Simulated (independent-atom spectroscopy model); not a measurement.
Calculated for a thin film: kinematic factor at the mean atomic weight, Rutherford cross section in the laboratory frame with L'Ecuyer screening, area = atoms × cross section. Energy loss, isotope splitting and nuclear resonances are left out, resolution is ideal, and atoms about as light as the ion give no peak. Conditions: 2.3 MeV ⁴He ions, scattering angle 160°.

Q: Which composition gives this spectrum?

```tsv
energy (keV)	relative intensity
1318	3.9
2057	100.0
```

In this model the signal per atom, relative to the largest, is 0.0586 for the peak at 1318, 1.00 for the peak at 2057.

A. La₃Si₂
B. La₂Si₃
C. LaSi
D. LaSi₂

A: A. Assignments: 1318 Si, 2057 La. Intensity over signal per atom gives Si 3.9/0.0586 ≈ 67, La 100.0/1.00 ≈ 100, in the ratio 2 : 3.
